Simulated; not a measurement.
**CsCl-type AcS**

Method: PBE, scalar-relativistic; no spin polarisation; PAW, 600 eV, Γ-centred 10×10×10 mesh, 0.05 eV Gaussian smearing. The datasets are the program's generated set soft_2.

```
Ac S
1.0
     3.71263    0.00000    0.00000
     0.00000    3.71263    0.00000
     0.00000    0.00000    3.71263
Ac S
1 1
Direct
  0.00000 0.00000 0.00000
  0.50000 0.50000 0.50000
```

This is a trial structure made by placing the elements on a prototype's sites, so it needn't be the stable form.

The cell is relaxed to zero pressure at this level.

The cell has space group Pm-3m (read at 0.01 Å). In it the stress is 0.00, 0.00, 0.00, 0.00, 0.00, 0.00 GPa and the largest force component 0.000 eV/Å. Each change below starts from this cell, without further relaxation. Stress is in GPa, positive in compression, in the order xx, yy, zz, yz, xz, xy; energies are counted from the cell above and are free energies with the smearing's entropy, which match forces and stress in a metal.

Q: What happens when atom 1 (Ac) is moved by 0.08 Å along z?

A: The energy changes by 8.8 meV per cell, and the force on it along the shift is -0.219 eV/Å (−F/u = 2.74 eV/Å²). Stress: 0.19, 0.19, 0.03, 0.00, 0.00, 0.00.
```tsv
atom	Fx (eV/Å)	Fy	Fz
Ac1	0.000	0.000	-0.219
S2	0.000	0.000	0.219
```
In a harmonic crystal the energy would rise by −½F·u = ½ × 2.74 × 0.08² eV = 8.8 meV, which matches.

Q: One atom was moved along a Cartesian axis, and these forces appeared. Which atom, and about how far?
```
atom  Fx (eV/Å)     Fy      Fz
 Ac1      0.000  0.000  -0.055
  S2      0.000  0.000   0.055
```

A: Atom 1 (Ac) is moved by 0.02 Å along z; the energy changes by 0.6 meV per cell. Moving the other atom the opposite way is the same thing.

Q: A single strain component, atoms carried along, gave the stress 2.49, 0.95, 0.95, 0.00, 0.00, 0.00. Which component, and about how large?

A: An engineering strain of -2 % in xx; the energy changes by 7.6 meV per cell.

Q: What stress follows from an engineering strain of 3 % in yz, atoms carried along?

A: 0.09, 0.05, 0.05, -0.66, 0.00, 0.00 GPa; the energy changes by 3.1 meV per cell.
The change of the stress over the strain gives a clamped-atom stiffness of about 22 GPa for this component.
In a harmonic crystal the energy would rise by V(½Cε² − σ₀ε), with σ₀ the stress of the unstrained cell, = 3.2 meV, which matches.

Q: All atoms and the cell are disturbed at random:
```
CELL_PARAMETERS angstrom
3.72235 -0.02574 0.00106
-0.02574 3.67859 -0.04027
0.00106 -0.04027 3.67560
ATOMIC_POSITIONS crystal
Ac 0.00176 0.98427 0.00259
S 0.49824 0.51573 0.49741
```
Give the energy change, the stress and the forces.

A: 26.4 meV per cell; stress 1.07, 1.60, 2.01, 0.43, 0.10, 0.26 GPa.
```
atom  Fx (eV/Å)      Fy      Fz
 Ac1     -0.016   0.333  -0.017
  S2      0.016  -0.333   0.017
```

Q: All atoms and the cell are disturbed at random:
```
CELL_PARAMETERS angstrom
3.74697 0.01044 0.00605
0.01044 3.75454 -0.02761
0.00605 -0.02761 3.79080
ATOMIC_POSITIONS crystal
Ac 0.01555 0.96207 0.07643
S 0.48445 0.53793 0.42357
```
Give the energy change, the stress and the forces.

A: 573.6 meV per cell; stress 8.61, 6.61, 2.07, -6.19, 2.97, -2.41 GPa.
```tsv
atom	Fx (eV/Å)	Fy	Fz
Ac1	-0.738	1.379	-1.394
S2	0.738	-1.379	1.395
```

No spin–orbit coupling, a notable omission for heavy elements. The cell is a metal with an odd number of electrons, and spin polarisation wasn't tried.

Run times: 7 timed runs behind this (PBE single point; inputs of 2 atoms) needed 22 to 63 s of wall time each (median 34 s), on 2 threads (processor not recorded). The program was a development build.
